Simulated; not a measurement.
An input:

Input:
```yaml
crystal:
  lattice:
    - [0.0, 2.6220352815, 2.6220352815]
    - [2.6220352815, 0.0, 2.6220352815]
    - [2.6220352815, 2.6220352815, 0.0]
  atoms:
    - { symbol: Pt, position: [0.0, 0.0, 0.0] }
    - { symbol: Mo, position: [0.5, 0.5, 0.5] }
kpoints:
  mp_grid: { grid: [13, 13, 13] }
  band_path:
    path:
      - [[0.0, 0.0, 0.0], [0.5, 0.0, 0.5], [0.625, 0.25, 0.625]]  # Γ-X-U
      - [[0.375, 0.375, 0.75], [0.0, 0.0, 0.0], [0.5, 0.5, 0.5], [0.5, 0.25, 0.75], [0.5, 0.0, 0.5]]  # K-Γ-L-W-X
    npoints: 18
basis: { xc_grid: 2 }
hamiltonian:
  xc: pbe
  pseudopotentials: { paw: { folder: ./paw }, kind: paw }
scf:
  n_extra_bands: 8
  convergence: { dr2_threshold: 0.0000000001 }
  occupations: { method: gaussian, width: 0.1 }
checkpoint: { write: metal.run }
output:
  forces: true
  stress: true
  eigenvalues: true
  cutoff_correction: 700 eV
  dos:
    e_range: [-15.0, 12.0]
    de: 0.05
    nscf_kmesh: { grid: [20, 20, 20] }
    projected: { site_lists: { cell: [Mo, Pt] } }
```

Problem. How many symmetry operations and irreducible k-points will the run report?

Solution. 48 operations, 84 of 2197 k-points.

Problem. With a cutoff of 420 eV, how many plane waves at Γ?

Solution. 725.

It took about 15 core-seconds (a rough figure) on shared server cores.

Space group Fm-3m (rock salt). The start of the workflow was typed in or built on a structure type; neither database checked (COD, Materials Project) lists it. Its standing as an ambient phase is unchecked. Symmetry was held in the PBE relaxation; whether a distortion lowers the energy is not shown. No spin polarisation was allowed. The volume moved by 18 % from the start of the relaxation. Its formation energy is positive at this level, so the cell may be metastable or incomplete. Scalar-relativistic: spin–orbit coupling is off unless named, which matters more the heavier the elements.

Potentials: the earlier of the program's two PAW sets.

The program is a plane-wave DFT code.
